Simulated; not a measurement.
**Settings compared: Li2Ge2Ir**

The input file (plane waves):

```yaml
crystal:
  lattice:
    - [0.0, 3.18318, 0.0]
    - [4.287385, 0.0, 0.0]
    - [2.143693, 1.59159, -5.169375]
  atoms:
    - { symbol: Ir, position: [0.0, 0.5, 0.0] }
    - { symbol: Li, position: [0.293, 0.793, 0.414] }
    - { symbol: Li, position: [0.707, 0.207, 0.586] }
    - { symbol: Ge, position: [0.356, 0.356, 0.288] }
    - { symbol: Ge, position: [0.644, 0.644, 0.712] }
  symmetry: { tolerance: 0.0003 }
kpoints:
  mp_grid: { grid: [6, 6, 6], shift: [0, 0, 0] }
magnetization:
  spin_polarized: false
scf:
  occupations: { method: cold, width: 0.0101 }
hamiltonian:
  pseudopotentials: { kind: paw }
  xc: r2scan
basis:
  ecutwfc: 500
output:
  forces: true
  stress: true
  eigenvalues: true
```

The command:

```bash
dft run input.yaml --threads 1 --pin off --max-ram 2560MiB --backend cpu --events-out ev --progress --plain --runs-dir out
```

Origin of the cell: a known structure type with other elements, at an estimated volume, so it need not be a known compound.

Output of this run (shortened):

```
SCF iter   1: F=—  HF=-20960.322004 eV  Δρ=1.13e-2  dr2=1.35e-1  dr2_τ=1.29e-1
SCF iter   2: F=—  HF=-20960.423939 eV  S|Δr|=    0.00e0  Δρ=6.58e-3  dr2=2.95e-2  dr2_τ=3.82e-3  defer=59
SCF iter   3: F=—  HF=-20960.415470 eV  S|Δr|=    0.00e0  Δρ=3.61e-3  dr2=1.52e-2  dr2_τ=1.32e-4  defer=59
SCF iter   4: F=—  HF=-20960.413482 eV  S|Δr|=    0.00e0  Δρ=2.26e-3  dr2=8.30e-3  dr2_τ=6.10e-5  defer=59
SCF iter   5: F=—  HF=-20960.412773 eV  S|Δr|=    0.00e0  Δρ=6.46e-4  dr2=3.63e-4  dr2_τ=4.35e-5  defer=59
SCF iter   6: F=—  HF=-20960.412794 eV  S|Δr|=    0.00e0  Δρ=2.22e-4  dr2=3.53e-5  dr2_τ=9.68e-7  defer=59
SCF iter   7: F=—  HF=-20960.412806 eV  S|Δr|=    0.00e0  Δρ=9.47e-5  dr2=5.76e-6  dr2_τ=1.39e-7  defer=59
SCF iter   8: F=—  HF=-20960.412810 eV  S|Δr|=    0.00e0  Δρ=4.46e-5  dr2=1.82e-6  dr2_τ=2.67e-8  defer=59
SCF iter   9: F=—  HF=-20960.412810 eV  S|Δr|=    0.00e0  Δρ=1.86e-5  dr2=3.52e-7  dr2_τ=6.78e-9  defer=59
SCF iter  10: F=-20960.412810 eV  HF=-20960.412810 eV  S|Δr|=    0.00e0  Δρ=5.00e-6  dr2=2.04e-8  dr2_τ=1.12e-9
SCF 1 converged in 10 iterations: F = -20960.412810 eV  dr2 = 2.04e-8
SCF converged after 10 iterations
Stability not checked: this state was not tested for a lower state beside it, because cold or Methfessel-Paxton smearing, or corrected tetrahedra, fill the levels in a way that the test cannot read (fill_not_monotonic; […]
Free energy (F): -20960.412810 eV
Harris-Foulkes:  -20960.412810 eV  (|F-HF|=5.69e-9)
Internal energy: -20960.412762 eV  (E = F + TS)
E sigma→0 (E₀):  -20960.412794 eV
Entropy (-TS):   -0.000047 eV (-0.009 meV/atom)
Fermi energy:    11.689345 eV
--- Per-component energies (eV) ---
  E_band       = -684.407286
  E_kinetic    = 915.100142
  E_local      = -7399.635167  (includes V_loc(G=0)·N_el)
  E_nonlocal   = 852.389956
  E_hartree    = 3174.224711
  E_xc         = -424.029239
  E_vxc        = -513.668071  (∫ρ·V_xc dr)
  E_paw        = -13360.134937  (= ΣΔE_a)
  E_vpaw       = -918.714540  (= ΣTr[D̂ρ^β])
  E_aug_tail   = -0.000181  (compensation charges beyond the density's cutoff)
  E_vtau       = 31.671577  (kinetic-family band-sum trace: ∫τ·v_τ [+ j·A + Jᵃ·Aᵃ] dr)
  E_ewald      = -4715.839621
  E_core_change = -2.488425  (= ΣΔE_core)
  E_smearing   = -0.000047  (= −TS)
  Σ components = -20960.412810   (vs F -20960.412810, Δ=0.00e0)
--- Forces (eV/Å), atoms counted from 1 ---
  atom   1  Ir    -0.000000     0.000000     0.000000
  atom   2  Li    -0.000000     0.000000     1.175177
  atom   3  Li     0.000000    -0.000000    -1.175177
  atom   4  Ge     0.000000     0.000000    -3.466717
  atom   5  Ge    -0.000000    -0.000000     3.466717
  max |Σ_I F_I| component: 0.0 eV/Å
--- Stress (GPa, compression-positive) ---
       29.750871      -0.000000      -0.000001
       -0.000000      61.075722      -0.000000
       -0.000001      -0.000000      52.031387
  P = ⅓ Tr σ = 47.6193 GPa (476.193 kbar)
```

The same input was run again with these changes:

1. `crystal.symmetry` { tolerance: 0.0003 } → { detect: false }
2. `hamiltonian.dispersion` default → d3bj; `scf.mixing.preconditioner` default → ldos; `hamiltonian.xc` r2scan → pbesol
3. `hamiltonian.hubbard` default → { sites: [{ species: Ir, l: d, u_eff: 2.0 }], double_counting: amf }
4. `scf.occupations` { method: cold, width: 0.0101 } → { method: gaussian, width: 1.0 }; `scf.max_iter` default → 100

| run | end | SCF iterations | P (GPa) | max force component (eV/Å) | moment (μB) | ΔE(σ→0) (meV/atom) |
| --- | --- | --- | --- | --- | --- | --- |
| base | converged | 10 | 47.62 | 3.467 | – | 0 |
| 1 | converged | 10 | 47.62 | 3.467 | – | 0.00 |
| 2 | converged | 8 | 40.96 | 3.598 | – | – |
| 3 | converged | 9 | 47.74 | 3.481 | – | – |
| 4 | converged | 7 | 48.83 | 3.541 | – | -6.75 |

Energies are compared only where functional, datasets, charge and starting cell are the same.

Not properties of the system: run 4 (a smearing of electronvolts).

Caveats of the base run: no moments, though an odd count or open d shells may carry them; no spin-orbit coupling, though heavy elements are present; the given cell is far from equilibrium, with atoms too close or a volume far off; the k mesh is coarse if the cell is a metal.

Run 4: wide smearing.

The base run ran for 17 s on 1 thread of Arm Neoverse V1, with other jobs on the host, peak memory 0.55 GiB, from the program's own first density.
